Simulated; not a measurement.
## Is this ZnSn3N2 stable against decomposition?

Computed with DFT PBE, scalar-relativistic, plane waves, PAW. Settings: cutoff 420 eV, Γ-centred meshes spaced at most about 0.3 Å⁻¹, and about 0.25 Å⁻¹ or finer for metals (2π included), Gaussian smearing. No spin polarisation.

Formation energies are uncorrected and refer to the elements' standard structures at the same level (N₂ as a molecule). The references include grey tin.

These are static total energies at zero pressure.

The competitors are the elements and 6 reference phases of this chemical system (from databases or known types: Zn2Sn, Zn3N2, Zn3Sn, Zn3SnN, ZnSn2N2, ZnSnN2), relaxed at the same level; other known phases may be missing.

The candidate was reached from: Ce2CuGe3 type (P-6m2).

```cif
data_structure
_symmetry_space_group_name_H-M 'P-6m2'
_symmetry_Int_Tables_number 187
_cell_length_a 5.6202
_cell_length_b 5.6202
_cell_length_c 5.7580
_cell_angle_alpha 90.000
_cell_angle_beta 90.000
_cell_angle_gamma 120.000
_cell_volume 157.51
loop_
_atom_site_label
_atom_site_type_symbol
_atom_site_symmetry_multiplicity
_atom_site_Wyckoff_symbol
_atom_site_fract_x
_atom_site_fract_y
_atom_site_fract_z
_atom_site_occupancy
Zn1 Zn 1 a 0.00000 0.00000 0.00000 1
Sn1 Sn 1 b 0.00000 0.00000 0.50000 1
Sn2 Sn 1 c 0.33333 0.66667 0.00000 1
Sn3 Sn 1 d 0.33333 0.66667 0.50000 1
N1 N 2 i 0.66667 0.33333 0.09647 1
```

Question: Is it stable, and against what?

Answer: Not stable. Its formation energy is 0.406 eV/atom. The lowest competing mixture at this composition is this:

| phase | space group | source | share of atoms | ΔE_f (eV/atom) |
| --- | --- | --- | --- | --- |
| Zn | - | element | 0.1667 | -0.0039 |
| Sn | - | element | 0.5000 | 0.000 |
| N₂ gas | - | element | 0.3333 | 0.000 |

The lowest database cell of Zn (-0.0039) lies slightly below the reference, hence the non-zero entry.

The mixture lies at -0.001 eV/atom, and the candidate lies 0.41 eV/atom above it. The candidate matches no cell in the subsets of the Crystallography Open Database and the Materials Project at hand. Such a cell could exist only far from equilibrium. It holds N–N pairs as short as in free N₂ molecules (shortest 1.11 Å).
